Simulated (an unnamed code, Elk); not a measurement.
## Core holes on Rb in elemental Rb

```
Rb
1.0
    -5.67180    5.67180    5.67180
     5.67180   -5.67180    5.67180
     5.67180    5.67180   -5.67180
Rb
8
Direct
  0.00000 0.00000 0.00000
  0.00000 0.00000 0.50000
  0.00000 0.50000 0.00000
  0.00000 0.50000 0.50000
  0.50000 0.00000 0.00000
  0.50000 0.00000 0.50000
  0.50000 0.50000 0.00000
  0.50000 0.50000 0.50000
```

The cell is held at a set volume and isn't relaxed, so it needn't be at zero pressure.

Computed with Elk 11.2.3 (with local patches); functional PBE, scalar-relativistic. Settings: a Γ-centred 4×4×4 k mesh, Fermi–Dirac smearing of 0.082 eV, R·Kmax = 7, lmax = 8, sphere radii Rb 2.86 bohr, no spin polarisation. Methods: all-electron APW+lo with Dirac cores.

Elk's basis wasn't converged run by run.

Part or all of an electron is taken from a core state of atom 1 (Rb) and put into the lowest empty bands, so the cell stays neutral. The hole repeats at 9.8 Å and is shared by both spins, which makes its energy higher than that of a spin-polarised hole, most of all for deep s shells.

| hole | ground-state level below the Fermi level (eV) | ΔE per electron (eV) | level below the new Fermi level (eV) | valence charge drawn into the sphere (e) |
| --- | --- | --- | --- | --- |
| 0.50 in 2p3/2 | 1756.70 | 1777.74 | 1798.97 | 0.193 |
| 1.00 in 2p3/2 | 1756.70 | 1799.02 | ? | 0.407 |

(1) Fill in "level below the new Fermi level (eV)" for the row "1.00 in 2p3/2".

(2) Which two entries should agree by Slater's transition-state argument, and do they?

(3) What does the unnamed code give on PAW files with a hole dataset, in the same cell and mesh (cutoff 420 eV, files made under PBE, valence without spin)?

(4) Replace the atom by Sr (the equivalent core). How alike is the screening?

Answers

(1) 1841.77.

(2) The level at half a hole and the energy of the whole hole: 1798.97 against 1799.02 eV, a difference of -0.05 eV. The whole hole costs 42.3 eV more than the depth of the ground-state level.

(3) 3p 231.68 eV, 3d 110.75 eV, 2p 1817.07 eV. For p, d and f shells these are weighted means of the spin–orbit lines, which lie above the line of higher j. The two programs treat the hole's spin and the core's relativity in different ways, so their absolute values needn't agree.

(4) The sphere gains 0.415 e over the ground state, against 0.407 e of valence charge with the whole hole.

Wall-clock times with 8 atoms in the input: unnamed code (2 runs), 11 to 17 s each. They ran on 2 threads of Intel Xeon 6975P-C (Granite Rapids). Each time covers all that its run computed. The hosts were shared, so the times are rough. The unnamed code was a development build.
